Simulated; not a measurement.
The relaxed structure here is a generated cell of SiMo2: the first start was made by placing the elements on the sites of a structure type, and the end was not matched to a known phase here, so it may be hypothetical.

The end point of a relaxation of SiMo₂. Space group Fddd (No. 70), AFLOW prototype A2B_oF24_70_e_a (C54, as in TiSi2). The numbers are results of r2SCAN (plane waves to 500 eV, PAW, scalar-relativistic), not measurements.

```cif
data_Mo4Si2
_chemical_formula_sum 'Mo4 Si2'
_space_group_name_H-M_alt 'P 1'
_space_group_IT_number 1
_cell_length_a 5.99693
_cell_length_b 5.12759
_cell_length_c 4.66372
_cell_angle_alpha 75.371
_cell_angle_beta 55.824
_cell_angle_gamma 48.805
loop_
_space_group_symop_operation_xyz
  'x, y, z'
loop_
_atom_site_label
_atom_site_type_symbol
_atom_site_fract_x
_atom_site_fract_y
_atom_site_fract_z
_atom_site_occupancy
Mo1 Mo 0.66535 0.33465 0.66535 1
Mo2 Mo 0.33465 0.66535 0.33465 1
Mo3 Mo 0.58465 0.91535 0.58465 1
Mo4 Mo 0.91535 0.58465 0.91535 1
Si1 Si 0.00000 0.00000 0.00000 1
Si2 Si 0.25000 0.25000 0.25000 1
```

- Volume per atom = 14.61 Å³
- Band gap = no gap (metallic)
- Density of states at the Fermi level = about 0.64 states/eV/atom (0.05 eV Fermi–Dirac broadening, 12×12×12 k-mesh)
- Shortest distances = Mo–Mo 2.62 Å; Mo–Si 2.65 Å; Si–Si 3.24 Å
- k-mesh = 12×12×12

Band energies at high-symmetry points (eV from the Fermi level; labels of this space group; no spin-orbit coupling), from −5 eV up to 1.4 eV:

```csv
point,energies
Γ,-4.81 -4.61 -4.19 -4.15 -4.04 -3.96 -2.81 -2.45 -2.12 -1.51 -1.29 -1.12 -0.31 0.26 0.35 0.85
Y,-4.76 -4.76 -3.80 -3.80 -3.28 -3.28 -2.70 -2.70 -1.70 -1.70 0.22 0.22 0.22 0.22
T,-4.55 -4.55 -3.68 -3.68 -3.59 -3.59 -3.07 -3.07 -1.84 -1.84 -0.02 -0.02 0.48 0.48 1.23 1.23
Z,-4.28 -4.28 -4.03 -4.03 -3.79 -3.79 -2.04 -2.04 -1.31 -1.31 -0.53 -0.53 0.47 0.47 0.70 0.70
Σ0,-4.60 -4.44 -3.77 -3.53 -3.50 -3.50 -3.17 -2.65 -2.25 -2.02 -0.76 -0.01 0.02 0.42 0.91 1.17
U0,-4.60 -4.44 -3.77 -3.53 -3.50 -3.50 -3.17 -2.65 -2.25 -2.02 -0.76 -0.01 0.02 0.42 0.91 1.17
C0,-4.44 -4.44 -3.70 -3.70 -3.14 -3.14 -2.47 -2.47 -2.00 -2.00 -1.53 -1.53 0.34 0.34 0.95 0.95
A0,-4.44 -4.44 -3.70 -3.70 -3.14 -3.14 -2.47 -2.47 -2.00 -2.00 -1.53 -1.53 0.34 0.34 0.95 0.95
```

The run was done without spin polarisation, so magnetic order was not tested.

The run could not lose the symmetry of its start, so the end can be a saddle point.
